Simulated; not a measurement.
Mn3Si (I4/mmm), DFT, PBE, all-electron LAPW, scalar-relativistic.

Command: `dft run input.yaml --threads 2 --pin off --max-ram 6144MiB --backend cpu --events-out ev --progress --plain --runs-dir out`

```yaml
crystal:
  lattice:
    - [0.0, 2.8328121205, 2.91822]
    - [2.8328121205, 0.0, 2.91822]
    - [2.8328121205, 2.8328121205, 0.0]
  atoms:
    - { symbol: Mn, position: [0.5, 0.5, 0.5], spin: 2.6 }
    - { symbol: Mn, position: [0.25, 0.25, 0.25], spin: -0.8 }
    - { symbol: Mn, position: [0.75, 0.75, 0.75], spin: -0.8 }
    - { symbol: Si, position: [0.0, 0.0, 0.0] }
magnetization:
  spin_polarized: true
kpoints:
  mp_grid: { grid: [9, 9, 9] }
scf:
  occupations: { method: fermi_dirac, width: 0.1 }
  lower_state_search: "off"
hamiltonian:
  xc: pbe
  pseudopotentials: { kind: all_electron, lapw: { basis_error: 0.001 } }
output:
  forces: true
  stress: true
  eigenvalues: true
  eigenstates:
    nscf_kmesh: { grid: [9, 9, 9] }
    top_band: c45
    magnetocrystalline_anisotropy: {}
```

Q: How does this run end?

A: The program refused the input. The one-run force-theorem output is served on PAW, not on LAPW.
```
Error: hamiltonian.pseudopotentials.kind: all_electron, on LAPW, beside a feature not built for it (output.eigenstates.paw_projections: true / output.eigenstates.exchange_field: true / output.eigenstates.exchange_couplings / output.eigenstates.magnetocrystalline_anisotropy; output.eigenstates.magnetocrystalline_anisotropy) — this kind: all_electron run is on LAPW (the input types lapw, or this build lists no dataset of some species for it), which doesn't serve the settings named, or a reason given rules them out; change or remove each, or, where each species has a listed dataset, leave lapw and dirac_shells out and run without spin–orbit coupling, or set another kind (and leave the keys of all_electron out)
```

Time and hardware: the run behind this (4 atoms in its input) lasted 0.13 s of wall time on 2 threads of Arm Neoverse V2, with a peak memory of 0.064 GiB. The host was shared, so the time is rough. The program was a development build.
